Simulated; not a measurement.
ScB2 (MoSi2 or CaC2 type), relaxed with r²SCAN (plane waves, PAW): a = b = 2.6868 Å, c = 8.6046 Å, α = β = γ = 90.00°.

| Quantity | Result |
|---|---|
| ΔH_f (eV/atom) | 0.46 |
| B₀ by P(V) fit (GPa) | 142 |

Problem. The same phase is relaxed and computed with PBEsol in the same code. What are the cell and these values now?

Solution. a = b = 2.6593 Å, c = 8.5552 Å, α = β = γ = 90.00°.

* **ΔH_f (eV/atom)**: 0.38
* **B₀ by P(V) fit (GPa)**: 149

Constructed cells (a structure type filled with these elements, in neither database checked): ScB2, MoSi2 or CaC2 type. Unstable at this level: ScB2, MoSi2 or CaC2 type with PBEsol. All cells were relaxed under the symmetry of their starts (and spin orders); stability against distortions was not tested throughout. Rows with no word on spin ran without spin polarisation.

Potentials: the earlier of the program's two PAW sets. The files were generated under PBE; for other functionals the program regenerates the frozen cores, and for LDA and PBEsol the local potential too.

The program is a plane-wave DFT code.

Formation energies count from the lowest solids of the elements computed at the same level, not from gases.
